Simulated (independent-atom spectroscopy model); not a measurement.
## ThSb: neutron scattering length density

Material: ThSb, density 9.317 g/cm³ (from a cell in the Crystallography Open Database). Computed from tabulated neutron scattering lengths and cross sections; absorption goes as the wavelength, and magnetic scattering is left out.

Input settings:

```yaml
task: "neutron"
elements: ["Th", "Sb"]
counts: [1, 1]
density: 9.317   # g/cm^3
wavelength: 1.798   # A
hydrogen: "none present"
```

Wavelength 1.798 Å.

```
Scattering length density                                : 2.52 × 10⁻⁶ Å⁻²
Critical q                                               : 0.0113 Å⁻¹
Absorption coefficient                                   : 0.195 cm⁻¹
Incoherent coefficient                                   : 0 cm⁻¹
N × coherent cross section (no crystal structure)        : 0.274 cm⁻¹
1/e length, absorption and incoherent                    : 51.3 mm
X-ray scattering length density at Cu Kα (rₑNΣf₁, Henke) : 61.5 × 10⁻⁶ Å⁻²
```
